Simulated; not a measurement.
SrMoO₄ in space group I4_1/a (No. 88; Sr on 4a, Mo on 4b, O on 16f) at seven volumes, PBE (plane waves, PAW), shape and atoms relaxed at each. One row is withheld.

| V (Å³/atom) | P (GPa) | gap on the k-mesh (eV) |
|---|---|---|
| 13.799 | 7.49 | 3.69 |
| 14.254 | 4.52 | 3.70 |
| 14.709 | 2.07 | 3.71 |
| 15.164 | 0.00 | 3.72 |
| 15.619 | ? | ? |
| 16.073 | -3.16 | 3.74 |
| 16.528 | -4.35 | 3.75 |

### Question
Fit the shown pressures and predict the withheld one.

### Answer
P = (3/2)B₀(x^(7/2) − x^(5/2))[1 + (3/4)(B′ − 4)(x − 1)] with x = (V₀/V)^(2/3). Least squares on the six rows gives V₀ = 15.164 Å³/atom, B₀ = 62.7 GPa, B′ = 5.00. At V = 15.619, x = 0.9805 and P = -1.72 GPa. The run itself gave -1.70 GPa.

### Question
Do the same for the gap.

### Answer
A parabola in y = ln(V/V₀) gives E_g = 3.72 + (0.3)y + (0)y² eV; at y = 0.0296 that is 3.73 eV. The run gave 3.73 eV.

The workflow started from an entry of the Crystallography Open Database (COD, 298 K). Whether it is the stable phase at ambient conditions was not checked. The PBE relaxation kept the symmetry of its start; whether a distortion lowers the energy is not shown. No spin polarisation was allowed. No Hubbard U is applied. Spin–orbit coupling is left out wherever it is not named.

Potentials: the later of the program's two PAW sets.
